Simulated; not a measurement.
Al4C3:
```yaml
crystal:
  lattice:
    - [1.65592, 0.95605, 8.25713]
    - [-1.65592, 0.95605, 8.25713]
    - [0.00000, -1.91209, 8.25713]
  atoms:
    - { symbol: Al, position: [0.86997, 0.86997, 0.86997] }
    - { symbol: Al, position: [0.13003, 0.13003, 0.13003] }
    - { symbol: Al, position: [0.70646, 0.70646, 0.70646] }
    - { symbol: Al, position: [0.29354, 0.29354, 0.29354] }
    - { symbol: C, position: [0.78332, 0.78332, 0.78332] }
    - { symbol: C, position: [0.21668, 0.21668, 0.21668] }
    - { symbol: C, position: [0.00000, 0.00000, 0.00000] }
```

Relaxed with LDA. Special points in fractions of this cell's reciprocal vectors: Γ (0.000, 0.000, 0.000); T (0.500, 0.500, 0.500); H2 (0.824, 0.176, 0.500); H0 (0.500, -0.176, 0.176); L (0.500, 0.000, 0.000); S0 (0.338, -0.338, 0.000); S2 (0.662, 0.000, 0.338); F (0.500, 0.000, 0.500).

Task: List the band energies nearest the valence-band maximum at these points for DFT-LDA with PAW potentials.

Result: In eV from the valence-band maximum; about four levels below and three above (degenerate sets whole), none deeper than 8.9 eV; points with the same levels are listed once.

| k | below | above |
|---|---|---|
| Γ | -0.80 -0.80 -0.36 0.00 0.00 | 3.29 4.26 5.61 5.61 |
| T | -0.71 -0.71 -0.06 -0.06 | 3.50 5.04 5.72 5.72 5.72 |
| H2 | -3.31 -3.15 -2.16 -1.25 | 2.24 3.52 4.59 |
| L | -2.71 -2.18 -1.90 -0.68 | 1.31 2.79 3.54 |
| S0 | -3.38 -2.94 -2.29 -1.25 | 2.24 3.51 4.49 |
| F | -2.73 -1.96 -1.37 -0.88 | 1.43 2.43 3.75 |

Space group R-3m. The workflow started from a Materials Project entry (that database holds measured and hypothetical structures alike); the Crystallography Open Database files this formula in space group No. 166, but the cells were not matched. Whether it is the stable phase at ambient conditions was not checked. The LDA relaxation kept the symmetry of its start; its stability against distortions is not shown here.

Potentials: the later of the program's two PAW sets.
